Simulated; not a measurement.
# Cu$_{3}$Sn: how the k-point mesh moves the results

These are results of an electronic-structure code, DFT PBE, scalar-relativistic, plane waves, PAW, not measurements.

```
CELL_PARAMETERS angstrom
4.32000 0.00000 0.00000
0.00000 5.49000 0.00000
0.00000 0.00000 4.74000
ATOMIC_POSITIONS crystal
Cu 0.50000 0.00000 0.33300
Cu 0.00000 0.50000 0.66700
Cu 0.00000 0.25000 0.16700
Cu 0.00000 0.75000 0.16700
Cu 0.50000 0.75000 0.83300
Cu 0.50000 0.25000 0.83300
Sn 0.00000 0.00000 0.66700
Sn 0.50000 0.50000 0.33300
```

```
plane-wave cutoff : 420 eV
occupation rule   : Gaussian smearing, 0.1 eV
spin treatment    : unpolarised
```

The atoms are held and the k-point mesh is swept. Energies are extrapolated to zero smearing and count from the reference run, 12×10×12. The cell isn't necessarily relaxed at this level. The meshes are Γ-centred. Pressure is positive in compression.

Times are rough; the reference took 4.2 min on 2 threads of Intel(R) Xeon(R) Processor @ 2.50GHz (Skylake/Cascade Lake) (shared host), peak memory 1.9 GiB.

Q: Tried: 1×1×1, 2×1×2, 2×2×2, 4×2×2, 4×4×4, 6×4×6, 6×6×6, 8×6×6, 8×6×8, 8×8×8, 12×8×10, 12×10×12. From which k-point mesh on does the energy per atom stay within 100, 10 and 1 meV of the reference?

A: 2×1×2 for 100 meV, 4×2×2 for 10 meV, 12×8×10 for 1 meV. The reference itself isn't shown to be converged. At 4×2×2, where the energy is within 10 meV, force components still miss by up to 0.078 eV/Å, where the largest force is 0.522 eV/Å.

| mesh | ΔE (meV/atom) | P (GPa) | largest change of a force component (eV/Å) | irreducible points | wall time (s) |
| --- | --- | --- | --- | --- | --- |
| 1×1×1 | 767 | 14.76 | 1.250 | 1 | 4 |
| 2×1×2 | 44.5 | 3.01 | 0.428 | 4 | 5.1 |
| 2×2×2 | 61.1 | 3.93 | 0.259 | 8 | 6.8 |
| 4×2×2 | -4.24 | 4.49 | 0.078 | 12 | 11 |
| 4×4×4 | -2.77 | 4.28 | 0.032 | 27 | 21 |
| 6×4×6 | 3.68 | 4.67 | 0.029 | 48 | 34 |
| 6×6×6 | 0.11 | 4.54 | 0.031 | 64 | 50 |
| 8×6×6 | -0.15 | 4.50 | 0.022 | 80 | 64 |
| 8×6×8 | 0.48 | 4.55 | 0.012 | 100 | 72 |
| 8×8×8 | 1.19 | 4.55 | 0.014 | 125 | 130 |
| 12×8×10 | -0.21 | 4.50 | 0.015 | 210 | 160 |
| 12×10×12 | 0.00 | 4.55 | 0.000 | 294 | 250 |

1 further run of this set didn't finish or converge.